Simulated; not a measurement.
A starting guess for Ba:

```yaml
crystal:
  lattice:
    - [-2.51000, 2.51000, 2.51000]
    - [2.51000, -2.51000, 2.51000]
    - [2.51000, 2.51000, -2.51000]
  atoms:
    - { symbol: Ba, position: [0.00000, 0.00000, 0.00000] }
```

Q: What pressure does DFT-r²SCAN with PAW potentials find here?

A: 0.3 GPa.

Q: Cell and atoms are relaxed under the start's symmetry. What changes?

A: The volume grows by 3.2 % and the energy changes by -2 meV/atom; space group Im-3m. Structure at the end of this first relaxation, on a coarse k-mesh:
```yaml
crystal:
  lattice:
    - [-2.53619, 2.53619, 2.53619]
    - [2.53619, -2.53619, 2.53619]
    - [2.53619, 2.53619, -2.53619]
  atoms:
    - { symbol: Ba, position: [0.00000, 0.00000, 0.00000] }
```

The cell was relaxed with r²SCAN under the symmetry of its start. Spin–orbit coupling is left out wherever it is not named.

Potentials: the earlier of the program's two PAW sets. The files were generated under PBE; for other functionals the program regenerates the frozen cores, and for LDA and PBEsol the local potential too.
